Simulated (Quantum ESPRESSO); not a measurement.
```
CaCl2
1.0
    6.40524     0.00000     0.00000
    0.00000     6.40524     0.00000
    0.00000     0.00000     4.18433
Ca Cl
2 4
Direct
  0.50000   0.50000   0.50000
  0.00000   0.00000   0.00000
  0.70122   0.70122   0.00000
  0.29878   0.29878   0.00000
  0.79878   0.20122   0.50000
  0.20122   0.79878   0.50000
```
The cell was made here from a computed Materials Project entry: Cl3 and its equivalents moved by 0.04 Å along (0.71, 0.71, 0.00), space group kept. The parent is CaCl2 in P4₂/mnm; whether this form has been observed was not checked. Stability against distortions was not tested.

A lattice sum over point charges, one formal value an element (Ca +2, Cl -1), with no Sternheimer factor, costs far less than a self-consistent run. Taken along the main axis of each site's self-consistent tensor, it gives:

```
site                   V along that axis, point charges (a.u.)
---------------------  ---------------------------------------
Ca (atoms 1, 2)                                          0.002
Cl (atoms 3, 4, 5, 6)                                   -0.035
```

### Question
How do the values of PBE PAW (JTH datasets; density from pw.x of a modified build of Quantum ESPRESSO, gradients reconstructed from it by a script) compare?

### Answer
| site | Vzz, PAW (a.u.) | PAW over point charges |
|---|---|---|
| Ca | 0.103 | – |
| Cl | -0.546 | 16 |
  Cores are frozen. Against all-electron runs on small test molecules, this scheme's |Vzz| missed by −3 to −9 % on Cl. Ca had no test against all-electron runs.
